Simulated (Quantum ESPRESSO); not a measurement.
**Quadrupole interaction in MgCdTe2**

```xyz
4
Lattice="4.6136 0.0000 0.0000 0.0000 4.6136 0.0000 0.0000 0.0000 6.4905" Properties=species:S:1:pos:R:3 pbc="T T T"
Mg     2.3068     2.3068     3.2452
Cd     0.0000     0.0000     0.0000
Te     0.0000     2.3068     1.6580
Te     2.3068     0.0000     4.8325
```
Geometry: a computed entry of the Materials Project; it was not checked against measured cells. It is MgCdTe2 in P-4m2; whether this form has been observed was not checked. Stability against distortions was not tested.

Convention: |Vzz| is the largest principal value, η_Q = (Vxx − Vyy)/Vzz, |C_Q| = |eQVzz/h|. Cores are frozen. Cd, Te had no test against all-electron runs. Spin–orbit coupling is left out, a limit on Te. The structure is static (0 K, no zero-point motion).

Quadrupole moments taken as inputs (sizes, barn, from the tables of PySCF and pymatgen): ²⁵Mg 0.199.

Task: What do the calculations give at each independent site (field gradients by a PBE PAW density (pw.x of a modified build of Quantum ESPRESSO, JTH datasets) with the all-electron reconstruction of Petrilli and co-workers, 20 Ha, k-mesh 5×5×4 through Γ)?

Result: 
| site | site symmetry | Vzz (10²¹ V/m²) | η_Q | ∣C_Q∣ (MHz) |
|---|---|---|---|---|
| Mg (atom 1) | -4m2 | under 0.2 | – | under 0.94 (²⁵Mg) |
| Cd (atom 2) | -4m2 | -0.26 | 0.00 | – |
| Te (atoms 3, 4) | 2mm | -9.72 | 0.86 | – |
